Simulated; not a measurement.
One crystal and one scan (energy against volume) at two levels, PBE (plane waves to 420 eV, PAW, scalar-relativistic) and PBEsol (plane waves to 420 eV, PAW, scalar-relativistic), each from its own relaxed cell and on its own mesh. The cell shown is that of PBE.

AlN (rock salt)

```
CELL_PARAMETERS angstrom
      0.00000     2.03528     2.03528
      2.03528     0.00000     2.03528
      2.03528     2.03528     0.00000
ATOMIC_POSITIONS crystal
  Al 0.50000 0.50000 0.50000
  N  0.00000 0.00000 0.00000
```

E(V) scan at fixed shape, V₀ the volume above. Symmetry pins the atoms to their sites.

Energies are smeared free energies. AlN was placed on the given prototype; in this space group it isn't among the measured cells at hand, so whether it has been observed is unchecked; the measured ambient cells at hand have space group No. 186 or 216. AlN was relaxed with its symmetry unable to fall. The relaxation of AlN began in Pnma and ended in this group. Percentages come from the unrounded values. Both scans cover V/V₀ from 0.840 to 1.160.

Results of PBE:

- Lattice constant a (Å): 4.071
- Pressure at the smallest volume (GPa): 61.9
- Energy cost of the largest compression (meV/atom): 225.9
- Energy cost of the largest expansion (meV/atom): 131.9
- Bulk modulus B₀ (third-order Birch-Murnaghan fit) (GPa): 251.1
- Pressure for 5 % compression (fit) (GPa): 14.3

Question: What does PBEsol give for the same quantities?

Answer: 
```tsv
quantity	PBEsol	PBE − PBEsol
Lattice constant a (Å)	4.045	+0.026 (+0.6 %)
Pressure at the smallest volume (GPa)	64.4	-2.5 (-4.0 %)
Energy cost of the largest compression (meV/atom)	230.9	-5.0 (-2.2 %)
Energy cost of the largest expansion (meV/atom)	135.4	-3.5 (-2.6 %)
Bulk modulus B₀ (third-order Birch-Murnaghan fit) (GPa)	262.2	-11.1 (-4.2 %)
Pressure for 5 % compression (fit) (GPa)	14.9	-0.6 (-4 %)
```

PBE gives the higher value for: lattice constant a. PBE gives the lower value for: pressure at the smallest volume; energy cost of the largest compression; energy cost of the largest expansion; bulk modulus B₀; pressure for 5 % compression. Neither level is exact: the differences show how much the result hangs on the functional.

(A scan under strain: stresses follow from slopes of the energy per volume, elastic moduli from its curvatures.)
